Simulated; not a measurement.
According to PBEsol in a plane-wave PAW code, CaTiO$_{3}$ in the orthorhombic phase (Pnma; Ca on 4c, Ti on 4b, O on 4c, O on 8d) relaxes to a = 5.438 Å, b = 7.592 Å, c = 5.336 Å. Ti has 6 nearest neighbours from 1.95 Å (octahedral). Against the elements it lies at -3.21 eV/atom, with no fitted shifts.

The Kohn–Sham gap is 2.43 eV (direct). The valence maximum lies at Γ and the conduction minimum at Γ. The screened hybrid HSE06 puts the gap at 3.94 eV. The hole mass is 0.38, 0.85, 2.2 mₑ (principal values).

An equation-of-state fit gives a bulk modulus of 186 GPa. The elastic constants imply a Debye temperature near 764 K. The phonon dispersion is stable (no imaginary branch). Without the LO–TO term the highest mode at Γ lies at 23.95 THz.

The first step of the workflow began from a Materials Project structure, measured or hypothetical; the Crystallography Open Database files this formula in space group No. 62, but the cells were not matched. Its standing as an ambient phase is unchecked. The cell was relaxed with PBEsol under the symmetry of its start. No spin polarisation was allowed. The references are the lowest solids computed at this level, not always the standard phases (solids in place of the gases).

Potentials: the earlier of the program's two PAW sets. The files were generated under PBE; for other functionals the program regenerates the frozen cores, and for LDA and PBEsol the local potential too.
